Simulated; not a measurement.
Ca (bcc (W type)) was relaxed and computed twice (plane waves, PAW), once with PBE and once with PBE+D3(BJ).

|  | run 1 | run 2 |
|---|---|---|
| cell | a = 4.306 Å, b = 4.306 Å, c = 4.306 Å, α = 90.00°, β = 90.00°, γ = 90.00° | a = b = c = 4.384 Å, α = β = γ = 90.00° |

### Question
Which run used which functional?

### Answer
Run 1 is PBE+D3(BJ), run 2 is PBE.

Not the usual ambient phase: Ca, bcc (W type). All cells were relaxed under the symmetry of their starts (and spin orders); stability against distortions was not tested throughout.

Potentials: the later of the program's two PAW sets.

The program is a plane-wave DFT code.
